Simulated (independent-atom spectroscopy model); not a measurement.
**X-ray reflectivity of LiNbO₃ / MgO**

Simulated: specular X-ray reflectivity by Parratt recursion with Névot-Croce roughness and Henke factors; no beam divergence or background; θ is the grazing angle of incidence, not 2θ. Photon energy 10000 eV; layers from the top.

```tsv
layer	density (g/cm³)	thickness (nm)	roughness of its top (nm)
LiNbO₃	3.96	2.74	0.78
MgO	3.58	substrate	0.42
```

(θ (°), log₁₀ R): (0.100, -0.01), (0.150, -0.01), (0.200, -0.03), (0.250, -0.92), (0.300, -1.49), (0.350, -1.89), (0.400, -2.20), (0.450, -2.47), (0.500, -2.71), (0.550, -2.93), (0.600, -3.14), (0.650, -3.33), (0.700, -3.52), (0.750, -3.70), (0.800, -3.87), (0.850, -4.05), (0.900, -4.22), (0.950, -4.39), (1.000, -4.57), (1.050, -4.74), (1.100, -4.92), (1.150, -5.10), (1.200, -5.29), (1.250, -5.47), (1.300, -5.67), (1.350, -5.86), (1.400, -6.05), (1.450, -6.25), (1.500, -6.45), (1.550, -6.64), (1.600, -6.83), (1.650, -7.01), (1.700, -7.18), (1.750, -7.34), (1.800, -7.50), (1.850, -7.65), (1.900, -7.80), (1.950, -7.94), (2.000, -8.09), (2.050, -8.25)

The reflectivity stays below one half from 0.25° on. Away from its ends the grid shows no minima deeper than 0.02 in log₁₀ R, and log₁₀ R is -8.2 at 2.05°.
